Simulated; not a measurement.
## Hf3N4 (space group Fd-3m), energy against volume

Hf$_{3}$N$_{4}$ (space group Fd-3m)

```
CELL_PARAMETERS angstrom
      0.00000     4.50215     4.50215
      4.50215     0.00000     4.50215
      4.50215     4.50215     0.00000
ATOMIC_POSITIONS crystal
  Hf 0.12500 0.12500 0.62500
  Hf 0.12500 0.62500 0.12500
  Hf 0.12500 0.12500 0.12500
  Hf 0.62500 0.12500 0.12500
  Hf 0.75000 0.75000 0.75000
  Hf 0.50000 0.50000 0.50000
  N  0.36726 0.36726 0.89821
  N  0.88274 0.35179 0.88274
  N  0.36726 0.36726 0.36726
  N  0.35179 0.88274 0.88274
  N  0.36726 0.89821 0.36726
  N  0.88274 0.88274 0.35179
  N  0.89821 0.36726 0.36726
  N  0.88274 0.88274 0.88274
```

This relaxed cell (volume V₀) is scaled evenly in all directions, its shape held. The atoms relax within the cell's symmetry.

These are PBEsol (plane waves to 420 eV, PAW, scalar-relativistic) values and carry that method's errors. k mesh 5×5×5 (Γ-centred), Fermi-Dirac smearing 0.05 eV. The energy includes the smearing's −TS. Compression counts positive. Hf3N4 is run without spin polarisation. Hf3N4 was relaxed with its symmetry unable to fall. Spin-orbit coupling is left out, though Hf is heavy. This structure of Hf3N4 comes from the Materials Project and wasn't matched to a measured cell, so whether it has been observed is unchecked; the measured ambient cells at hand have space group No. 220. The zero of ΔE is the relaxed starting cell.

| V (Å³/cell) | ΔE (eV/atom) | P (GPa) |
|---|---|---|
| 153.31 | 0.3162 | 56.1 |
| 160.61 | 0.1649 | 37.5 |
| 167.91 | 0.0681 | 22.4 |
| 175.21 | 0.0159 | 10.1 |
| 182.51 | 0.0000 | 0.0 |
| 189.81 | 0.0139 | -8.2 |
| 197.11 | 0.0520 | -15.0 |
| 204.41 | 0.1101 | -20.5 |
| 211.71 | 0.1844 | -25.0 |

What the scan shows:

- Pressure at the smallest volume = 56.1 GPa
- Energy cost of the largest compression = 316.2 meV/atom
- Energy cost of the largest expansion = 184.4 meV/atom
- Bulk modulus B₀ (third-order Birch-Murnaghan fit) = 227 GPa
- Pressure derivative B₀′ (fit) = 4.0
- Equilibrium volume of the fit = 13.04 Å³/atom
- Pressure for 5 % compression (fit) = 12.9 GPa

(A scan under strain: stresses follow from slopes of the energy per volume, elastic moduli from its curvatures.)
